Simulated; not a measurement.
Values for one crystal, relaxed and computed with r²SCAN (plane waves, PAW); other levels are named.

```yaml
volume_per_atom: 13.46 Å³
electronic_character: metallic (no gap)
Poisson's ratio: 0.28
mechanical_stability: stable (all eigenvalues of C positive)
Elastic constants (relaxed ions, GPa): C11 = 385, C12 = 189, C44 = 165
debye_temperature_from_the_elastic_constants: 441 K
zone_centre_stability: no imaginary mode at Γ
```

Task: Pick the material that matches.
A. YZn, CsCl type
B. AlOs, CsCl type
C. ScPt, CsCl type
D. ScAu, CsCl type

Result: B, AlOs, CsCl type

Space group Pm-3m (CsCl type). The first step of the workflow began from a Materials Project structure, measured or hypothetical; the Crystallography Open Database copy checked does not list it. With Al and Os taken as one species the cell has the higher symmetry Im-3m, so it may be an ordered model of a mixed-site phase. Whether it is the stable phase at ambient conditions was not checked. The cell was relaxed with r²SCAN under the symmetry of its start. No spin polarisation was allowed. As this level gives no gap, shear constants depend on the k-mesh and smearing (Fermi–Dirac, 0.1 eV here). Spin–orbit coupling is left out wherever it is not named.

Potentials: the later of the program's two PAW sets.
